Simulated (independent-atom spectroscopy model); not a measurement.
**X-ray reflectivity of WSe₂ / Al₂O₃**

Calculated: specular X-ray reflectivity by Parratt recursion with Névot-Croce roughness and Henke factors; no beam divergence or background; θ is the grazing angle of incidence, not 2θ. Photon energy 8047.8 eV; layers from the top.

```
layer  density (g/cm³)  thickness (nm)  roughness of its top (nm)
 WSe₂             8.21             1.7                       0.57
Al₂O₃             3.95       substrate                       0.14
```

(θ (°), log₁₀ R): (0.100, -0.01), (0.150, -0.02), (0.200, -0.03), (0.250, -0.05), (0.300, -0.51), (0.350, -1.04), (0.400, -1.34), (0.450, -1.57), (0.500, -1.75), (0.550, -1.90), (0.600, -2.04), (0.650, -2.16), (0.700, -2.27), (0.750, -2.38), (0.800, -2.48), (0.850, -2.58), (0.900, -2.67), (0.950, -2.76), (1.000, -2.85), (1.050, -2.93), (1.100, -3.02), (1.150, -3.11), (1.200, -3.20), (1.250, -3.28), (1.300, -3.37), (1.350, -3.46), (1.400, -3.55), (1.450, -3.64), (1.500, -3.73), (1.550, -3.83), (1.600, -3.92), (1.650, -4.02), (1.700, -4.12), (1.750, -4.22), (1.800, -4.33), (1.850, -4.44), (1.900, -4.55), (1.950, -4.66), (2.000, -4.78), (2.050, -4.89)

The reflectivity stays below one half from 0.3° on. Away from its ends the grid shows no minima deeper than 0.02 in log₁₀ R, and log₁₀ R is -4.9 at 2.05°.
